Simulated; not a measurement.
HfSiO₄ (zircon type, space group I4_1/amd)

```xyz
12
Lattice="-3.3228 3.3228 3.0071 3.3228 -3.3228 3.0071 3.3228 3.3228 -3.0071" Properties=species:S:1:pos:R:3 pbc="T T T"
O      3.3228     2.0987    -1.0890
O      3.3228     1.2241     2.5926
O      3.3228    -1.2241     2.5926
O      0.0000     1.2241     1.9180
O      1.2241     0.0000     4.0961
O      4.5468     0.0000     0.4145
O      2.0987     0.0000     0.4145
O      2.0987     3.3228     1.0890
Si     0.0000     0.0000     3.0071
Si     3.3228     0.0000     1.5035
Hf     0.0000     3.3228     1.5035
Hf     0.0000     0.0000     0.0000
```

Equation-of-state scan: isotropic scaling of the cell above, V₀ being its volume. The atoms relax within the cell's symmetry.

All values below come from PBE (plane waves to 420 eV, PAW, scalar-relativistic). k mesh 6×6×6 (Γ-centred), Fermi-Dirac smearing 0.05 eV. Energies are smeared free energies. Stress and pressure are positive under compression. With the shape held, the modulus is that of even scaling; a crystal free to change shape is softer. HfSiO4 is run without spin polarisation. HfSiO4 was relaxed with its symmetry unable to fall. Relaxed HfSiO4 has the space group of a phase filed in the COD or a table of measured cells, and wasn't matched to it further. Spin-orbit coupling is left out, though Hf is heavy. The zero of ΔE is the relaxed starting cell.

```csv
V (Å³/atom),ΔE (meV/atom)
9.960,90.2
10.181,55.5
10.403,30.0
10.624,12.9
10.845,3.1
11.067,0.0
11.288,2.9
11.509,11.1
11.731,24.1
11.952,withheld
12.173,62.5
```

**Question.** Fit a third-order Birch-Murnaghan form (E₀, V₀, B₀, B₀′ free) to the given rows and predict ΔE at V = 11.952.

**Answer.** Least squares on the 10 given rows: ΔE = E₀ + (9V₀B₀/16)·y²·[2 + (B₀′ − 4)y], y = (V₀/V)^(2/3) − 1, with V₀ = 11.067 Å³/atom, B₀ = 215.4 GPa (160.2 GPa = 1 eV/Å³; the term in eV is multiplied by 1000), B₀′ = 4.46, E₀ = 0.02 meV/atom; root-mean-square residual 0.02 meV/atom. At 11.952 the fit gives 41.4 meV/atom; the calculation gives 41.4 meV/atom, the same to the digits shown. For the pressure the fit gives -14.0 GPa against the computed -14.0 GPa.

(A scan under strain: stresses follow from slopes of the energy per volume, elastic moduli from its curvatures.)
